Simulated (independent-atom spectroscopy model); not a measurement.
Simulated: specular X-ray reflectivity by Parratt recursion with Névot-Croce roughness and Henke factors; no beam divergence or background; θ is the grazing angle of incidence, not 2θ. Photon energy 8047.8 eV (λ = 1.5406 Å).

Task: A film of NiO lies on Al₂O₃ (density 3.95 g/cm³, roughness 0.37 nm). What thickness, density and surface roughness give this curve?

(θ (°), log₁₀ R): (0.100, 0.00), (0.150, -0.01), (0.200, -0.01), (0.250, -0.02), (0.300, -0.04), (0.350, -0.18), (0.400, -0.79), (0.450, -1.78), (0.500, -1.45), (0.550, -1.62), (0.600, -2.20), (0.650, -2.77), (0.700, -2.41), (0.750, -2.37), (0.800, -2.66), (0.850, -3.33), (0.900, -3.54), (0.950, -3.13), (1.000, -3.10), (1.050, -3.40), (1.100, -4.15), (1.150, -4.38), (1.200, -3.81), (1.250, -3.73), (1.300, -3.99), (1.350, -4.75), (1.400, -5.42), (1.450, -4.48), (1.500, -4.32), (1.550, -4.50), (1.600, -5.12), (1.650, -6.39), (1.700, -5.13), (1.750, -4.87), (1.800, -4.98), (1.850, -5.41), (1.900, -6.12), (1.950, -5.69), (2.000, -5.40), (2.050, -5.43), (2.100, -5.70), (2.150, -6.11), (2.200, -6.09), (2.250, -5.88), (2.300, -5.86), (2.350, -6.03), (2.400, -6.28), (2.450, -6.38), (2.500, -6.30), (2.550, -6.27)

Result: The curve was made with thickness 16.5 nm, density 6.63 g/cm³ and roughness 0.79 nm. In a fit the fringe spacing fixes the thickness, the fringe contrast, and the critical angle where the film's is the higher one, the density, and the decay at high angle the roughness. Three successive clear minima on this grid, from 1.9° to 2.45°, give λ/(2Δsin θ) ≈ 16 nm without a refraction correction.
